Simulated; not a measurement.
**Polymorphs and borrowed structures of K3BiCl6**

K3BiCl6 was placed in 8 structures, taken from a database of computed structures, borrowed from other compounds or built from prototypes, and relaxed with PBEsol and then r2SCAN+rVV10 in a plane-wave code, symmetry kept. Energies are static, from a final single point; gaps are the least over its mesh and special points. Computed values for non-magnetic cells; some structures come from databases, others from prototypes and may be hypothetical.

| start | ends in | volume (Å³/atom) | energy, r2SCAN+rVV10 (meV/atom) | gap, r2SCAN+rVV10 (eV) | shaken (PBEsol) |
| --- | --- | --- | --- | --- | --- |
| Cs3YF6 type (No. 139) | I4/mmm | 40.18 | 156 | 3.57 | not tested |
| K3RuF6 type (No. 2) | R-3m | 38.68 | 65 | 4.24 | not tested |
| Sm3AuO6 type (No. 2) | C2/m | 29.92 | 53 | 2.35 | not tested |
| Na3GdBr6 type (No. 146) | R3 | 32.59 | 0 | 4.62 | not tested |
| database cell Fm-3m (10 atoms) | Fm-3m | 34.67 | 92 | 4.46 | not tested |
| Na3YCl6 type (No. 148) | R-3 | 32.80 | 4 | 4.49 | not tested |
| Li3ErBr6 type (No. 5) | C2 | 34.59 | 23 | 4.65 | not tested |
| Na3AlF6 type (No. 148) | R-3 | 32.80 | 4 | 4.49 | not tested |

Energies count from the lowest cell; the last column tells what a randomly displaced small cell does when relaxed without symmetry, which tests only the distortions that fit it.

The two lowest cells, from Na3GdBr6 type (No. 146) and Na3AlF6 type (No. 148), differ by 4 meV an atom, too little for a functional to decide. Other structures, not tried here, could lie lower.

The start from Na3YCl6 type (No. 148) relaxes into the same structure as Na3AlF6 type (No. 148).

The cells in order of energy (the first three):
- Na3GdBr6 type (No. 146): R3, 32.59 Å³ an atom. K is surrounded by 6 Cl at 3.08–3.20 Å; K is surrounded by 6 Cl at 3.02–3.11 Å; K is surrounded by 6 Cl at 3.10–3.21 Å; Bi is surrounded by 6 Cl at 2.70–2.74 Å; Cl is surrounded by 1 Bi at 2.74 Å and 3 K at 3.10–3.20 Å; Cl is surrounded by 1 Bi at 2.70 Å and 3 K at 3.02–3.21 Å.
- Na3AlF6 type (No. 148): R-3, 32.80 Å³ an atom. K is surrounded by 6 Cl at 3.05 Å; K is surrounded by 6 Cl at 3.10–3.29 Å; Bi is surrounded by 6 Cl at 2.71 Å; Cl is surrounded by 1 Bi at 2.71 Å and 3 K at 3.05–3.29 Å.
- Li3ErBr6 type (No. 5): C2, 34.59 Å³ an atom. K has 6 Cl at 3.07–3.12 Å; K has 6 Cl at 3.06–3.16 Å; K has 6 Cl at 3.11–3.17 Å; Bi has 6 Cl at 2.71–2.76 Å; Cl has 1 Bi at 2.76 Å and 3 K at 3.06–3.17 Å; Cl has 1 Bi at 2.71 Å and 3 K at 3.12–3.16 Å; Cl has 1 Bi at 2.72 Å and 3 K at 3.08–3.11 Å.

The lowest symmetric cell:
```
K Bi Cl
1.0
     3.83920    2.21656    6.38222
    -3.83920    2.21656    6.38222
     0.00000   -4.43313    6.38222
K Bi Cl
3 1 6
Direct
  0.69822 0.69822 0.69822
  0.48507 0.48507 0.48507
  0.20836 0.20836 0.20836
  0.99388 0.99388 0.99388
  0.64324 0.86945 0.25044
  0.25044 0.64324 0.86945
  0.86945 0.25044 0.64324
  0.10214 0.79750 0.34649
  0.79750 0.34649 0.10214
  0.34649 0.10214 0.79750
```

Spin-orbit coupling is left out; in compounds of Pb, Bi, Tl or Hg it can lower a gap by up to about 1 eV, split its edges or invert the bands.

Wall times with 10 atoms in the input: PBEsol relaxation (8 runs), 6.2 to 90 s each; r2SCAN+rVV10 single point (8 runs), 12 s to 1.9 min each; r2SCAN+rVV10 relaxation (8 runs), 24 s to 4.4 min each. They ran on 4 threads of various AMD EPYC, Arm Neoverse and Intel Xeon processors. Launch command: `dft run input.yaml --threads 4 --pin off --max-ram 4608MiB --backend cpu --events-out ev --progress --plain --runs-dir out`. Each time covers all that its run computed. The hosts were shared with other jobs. The program was a development build.
